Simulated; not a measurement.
SiO2 in space group P6_222 (No. 180; Si on 3c, O on 6j) at seven volumes, PBE in a plane-wave PAW code, shape and atoms relaxed at each. One row is withheld.

```csv
V (Å³/atom),P (GPa),gap on the k-mesh (eV)
12.747,13.83,5.86
13.167,8.78,5.79
13.588,4.22,5.69
14.008,0.01,5.54
14.428,-3.78,5.37
14.848,?,?
15.269,-10.22,4.96
```

Question: Fit the shown pressures and predict the withheld one.

Answer: P = (3/2)B₀(x^(7/2) − x^(5/2))[1 + (3/4)(B′ − 4)(x − 1)] with x = (V₀/V)^(2/3). Least squares on the six rows gives V₀ = 14.010 Å³/atom, B₀ = 132 GPa, B′ = 2.32. At V = 14.848, x = 0.9620 and P = -7.15 GPa. The run itself gave -7.18 GPa.

Question: Do the same for the gap.

Answer: A parabola in y = ln(V/V₀) gives E_g = 5.54 + (-5.2)y + (-19)y² eV; at y = 0.0581 that is 5.18 eV. The run gave 5.18 eV.

This is a known high-temperature phase of the composition, computed here at zero temperature. The PBE relaxation kept the symmetry of its start; its stability against distortions is not shown here.

Potentials: the later of the program's two PAW sets.
